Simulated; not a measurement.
TaTe:
```xyz
4
Lattice="1.7796 -5.0334 0.0000 1.7796 5.0334 0.0000 0.0000 0.0000 4.6899" Properties=species:S:1:pos:R:3 pbc="T T T"
Te     1.7796    -1.3837     1.1725
Ta     1.7796    -4.2416     1.1725
Te     1.7796     1.3837     3.5175
Ta     1.7796     4.2416     3.5175
```

Relaxed with plane-wave PAW PBEsol. Indices refer to the conventional cell of Cmcm, a = 3.5593 Å, b = 10.0668 Å, c = 4.6899 Å, α = 90.00°, β = 90.00°, γ = 90.00°.

**Question.** Simulate the powder diffraction pattern (Cu Kα, λ = 1.54184 Å; lines above 1 %) up to 2θ = 90°.

**Answer.** Simulated powder pattern, Cu Kα, λ = 1.54184 Å (kinematic, ideal powder, no thermal factors, no anomalous dispersion; the 30 strongest lines at most, above 1 %, up to 2θ = 90°):

```tsv
2θ (°)	d (Å)	I/Imax (%)	hkl
17.62	5.033	22	(020)
26.56	3.356	16	(110)
32.82	2.729	100	(111)
35.68	2.517	22	(040)
36.81	2.442	17	(130)
38.39	2.345	47	(002)
40.69	2.218	37	(041)
41.71	2.166	98	(131)
42.53	2.126	5.1	(022)
47.29	1.922	7.7	(112)
51.34	1.780	21	(200)
52.20	1.752	4.0	(150)
53.40	1.716	14	(042)
54.24	1.691	11	(132)
54.71	1.678	5.4	(060)+(220)
58.42	1.580	6.7	(061)+(221)
64.09	1.453	8.1	(240)
65.89	1.418	20	(202)
65.92	1.417	14	(113)
67.48	1.388	17	(241)
68.80	1.365	5.6	(062)+(222)
70.64	1.333	15	(170)
70.98	1.328	7.3	(043)
71.68	1.317	20	(133)
77.24	1.235	9.5	(242)
78.74	1.215	5.4	(081)
81.47	1.181	4.6	(261)
82.22	1.172	5.4	(004)
83.38	1.159	19	(172)
84.85	1.143	6.9	(311)
```

The start of the workflow was typed in or built on a structure type; neither database checked (COD, Materials Project) lists it. Whether it is the stable phase at ambient conditions was not checked. The PBEsol relaxation kept the symmetry of its start; whether a distortion lowers the energy is not shown. The run is not spin-polarised. Spin–orbit coupling is left out wherever it is not named.

Potentials: the earlier of the program's two PAW sets. The files were generated under PBE; for other functionals the program regenerates the frozen cores, and for LDA and PBEsol the local potential too.
